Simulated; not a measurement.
Cr:
```xyz
2
Lattice="2.8325 0.0000 0.0000 0.0000 2.8325 0.0000 0.0000 0.0000 2.8325" Properties=species:S:1:pos:R:3 pbc="T T T"
Cr     0.0000     0.0000     0.0000
Cr     1.4162     1.4162     1.4162
```
The run started spin-polarised and ended antiferromagnetic, with opposite moments on the two Cr atoms.

Relaxed with PBE+D3(BJ). Special points in fractions of this cell's reciprocal vectors: Γ (0.000, 0.000, 0.000); X (0.000, 0.500, 0.000); M (0.500, 0.500, 0.000); R (0.500, 0.500, 0.500).

Problem. List the band energies nearest the Fermi level at these points for the unnamed program at the PBE+D3(BJ) level (PAW).

Solution. In eV from the Fermi level; about four levels below and three above (degenerate sets whole), none deeper than 8.9 eV; points with the same levels are listed once.

```csv
k,below,above
Γ ↑,-4.37 -4.37 -0.89 -0.89 -0.89,1.29 1.29 2.68 2.68 2.68
X ↑,-2.06 -1.51 -0.71 -0.71,0.06 0.06 0.37
M ↑,-4.53 -4.43 -2.47 -2.47,1.17 1.17 1.20
R ↑,-2.57 -2.57 -2.57 -2.05 -2.05 -2.05,1.36 1.36 2.03 2.03
```

Space group Im-3m (bcc (W type)). Symmetry was held in the PBE+D3(BJ) relaxation, as lowered by the spin order. Spin order of the final state: antiferromagnetic, chosen from 4 collinear starts compared on coarse meshes (ties went to the first, and starts can fall back to one state), not a proven ground state. Textbook magnetic order: a spin-density-wave antiferromagnet. The pairwise dispersion correction was not fitted to metals. Point labels and valley counts follow the cell and symmetry of the run, lower than the named group.

Potentials: the earlier of the program's two PAW sets.
